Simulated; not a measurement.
Notes on HNF₂

```yaml
crystal:
  lattice:
    - [2.99353, 0.00000, 0.00000]
    - [-1.49676, 2.59247, 0.00000]
    - [0.00000, -1.72831, 5.07918]
  atoms:
    - { symbol: N, position: [0.50000, 0.00000, 0.50000] }
    - { symbol: F, position: [0.24004, 0.48008, 0.72012] }
    - { symbol: F, position: [0.75996, 0.51992, 0.27988] }
    - { symbol: H, position: [0.00000, 0.00000, 0.00000] }
```

The numbers come from plane-wave PAW DFT: r2SCAN, no spin polarisation, 500 eV, 10×10×10 Γ-centred k points, fermi-dirac occupations (width 0.1 eV). Nothing was relaxed.

Charges: Bader charges in e: H +0.36, N +0.41, F -0.39. In the mean N gives up most and F takes most.
Formation energy: 1.70 eV an atom against the elements' usual phases (free molecules for gases, crystals otherwise, with no correction for O₂ or N₂), so at this geometry it isn't bound against them. Relaxing would lower it.
Contacts: N–F at 2.06 Å: least valence density 0.38 e/Å³ and ELF 0.17 there. F–H at 2.24 Å: least valence density 0.10 e/Å³ and ELF 0.09 there. Both are smooth PAW fields, read partly inside the augmentation spheres.
At the Fermi level: It is a metal, with about 2.9 states/eV a cell as the mean within 0.25 eV of the Fermi level, mostly N p (64 %), F p (18 %) and H s (16 %).
Forces: Nearly at rest: the largest force is 0.025 eV/Å.

Origin: a known structure type with other elements, at an estimated volume, so it need not be a known compound. Caveats: many states at the Fermi level without spin polarisation, so a magnetic state may lie lower; the Fermi level lies in a narrow band between gaps, which spin or distortion may split.

The run behind this (4 atoms in its input) took 19 s on one thread (processor not recorded). The program was a development build.
